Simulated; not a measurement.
## Is this NdS₂ stable against decomposition?

Level of theory: DFT PBE, scalar-relativistic, plane waves, PAW, and for the lanthanide a 4f-in-core norm-conserving potential. Settings: cutoff 660 eV, Γ-centred meshes spaced at most about 0.3 Å⁻¹, and about 0.25 Å⁻¹ or finer for metals (2π included), Gaussian smearing. No spin polarisation.

The zero of energy is the elements' standard structures at the same level; no fitted shifts are applied.

Temperature and zero-point effects are left out. No dispersion correction is applied, so the spacing and binding between layers, chains or molecules are poorly described (NdS2 P6_3/mmc). The reference form of S is held partly by dispersion forces, which this level lacks.

The competitors are the elements and 5 reference phases of this chemical system (from databases or known types: Nd10S19, Nd2S3, Nd3S4, NdS, NdS2), relaxed at the same level; other known phases may be missing.

The candidate was reached from: random cell.

```
CELL_PARAMETERS angstrom
4.22828 0.00000 0.00000
-2.11414 3.66180 0.00000
0.00000 0.00000 11.39772
ATOMIC_POSITIONS crystal
Nd 0.00000 0.00000 0.25000
Nd 0.00000 0.00000 0.75000
S 0.33333 0.66667 0.87539
S 0.66667 0.33333 0.37539
S 0.66667 0.33333 0.12461
S 0.33333 0.66667 0.62461
```

Question: Is it stable, and against what?

Answer: Not stable. Its formation energy is -1.271 eV/atom. The lowest competing mixture at this composition is this:

```csv
phase,space group,source,share of atoms,ΔE_f (eV/atom)
S,-,element,0.0333,-0.0011
Nd10S19,P4_2/n (No. 86),Materials Project,0.9667,-1.805
```

The lowest database cell of S (-0.0011) lies slightly below the reference, hence the non-zero entry.

The mixture lies at -1.745 eV/atom, and the candidate lies 0.47 eV/atom above it. The candidate matches no cell in the subsets of the Crystallography Open Database and the Materials Project at hand. The margin is far too high for a likely synthesis. The Crystallography Open Database lists this formula in another space group (No. 129, 227).

The lanthanide is trivalent by construction, without f bands, f moments or other valences. The reference runs of the other elements, and any phases without the lanthanide, used 420 eV, which shifts energies against them by under 10 meV/atom. The lanthanide's reference is the lowest of its hcp, dhcp and fcc cells.
